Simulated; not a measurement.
Polymorphs of TaRu, each relaxed with DFT-PBE with PAW potentials:

A: L1₀ or tetragonal B2 (P4/mmm)
a = b = 3.056 Å, c = 3.424 Å, α = β = γ = 90.00°

```csv
atom,site,symmetry,x,y,z
Ta,1d,4/mmm,0.5000,0.5000,0.5000
Ru,1a,4/mmm,0.0000,0.0000,0.0000
```

B: rock salt (Fm-3m)
a = b = c = 5.207 Å, α = β = γ = 90.00°

```json
[
 {"atom": "Ru", "site": "4a", "symmetry": "m-3m", "x": "0.0000", "y": "0.0000", "z": "0.0000"},
 {"atom": "Ta", "site": "4b", "symmetry": "m-3m", "x": "0.5000", "y": "0.5000", "z": "0.5000"}
]
```

C: CsCl type (Pm-3m)
a = b = c = 3.1733 Å, α = β = γ = 90.00°

```
atom  site  symmetry       x       y       z
----  ----  --------  ------  ------  ------
Ru      1a      m-3m  0.0000  0.0000  0.0000
Ta      1b      m-3m  0.5000  0.5000  0.5000
```

Q: Order them by energy per atom at 0 K (lowest first) at the level PBE.

A: A (+0 meV/atom), C (+34 meV/atom), B (+651 meV/atom)

Typed or built starts, not in the databases checked: B. Standing as an ambient phase not checked: A; C. All cells were relaxed under the symmetry of their starts (and spin orders); stability against distortions was not tested throughout. Rows with no word on spin ran without spin polarisation. Spin–orbit coupling is left out wherever it is not named.

Energies hold the estimated change up to a 700 eV cutoff; steps of a few meV lie near the error of the meshes.

Potentials: the later of the program's two PAW sets.
